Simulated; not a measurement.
GaNi3N (anti-perovskite, Pm-3m) at seven volumes, the unnamed program at the PBE level (PAW), scaled uniformly. One row is withheld.

| V (Å³/atom) | P (GPa) |
|---|---|
| 9.862 | 22.83 |
| 10.187 | 13.88 |
| 10.512 | 6.34 |
| 10.837 | 0.00 |
| 11.162 | -5.34 |
| 11.487 | ? |
| 11.813 | -13.59 |

Question: Fit the shown pressures and predict the withheld one.

Answer: Third-order Birch–Murnaghan: P = (3/2)B₀(x^(7/2) − x^(5/2))[1 + (3/4)(B′ − 4)(x − 1)] with x = (V₀/V)^(2/3). Least squares on the six rows gives V₀ = 10.837 Å³/atom, B₀ = 193.5 GPa, B′ = 4.75. At V = 11.487, x = 0.9619 and P = -9.82 GPa. The run itself gave -9.83 GPa.

A made-up cell: these elements were put on the sites of a structure type; neither database checked (COD, Materials Project) lists it. Its standing as an ambient phase is unchecked. Symmetry was held in the PBE relaxation; its stability against distortions is not shown here. The workflow began spin-polarised and lost its moments.

Potentials: the earlier of the program's two PAW sets.
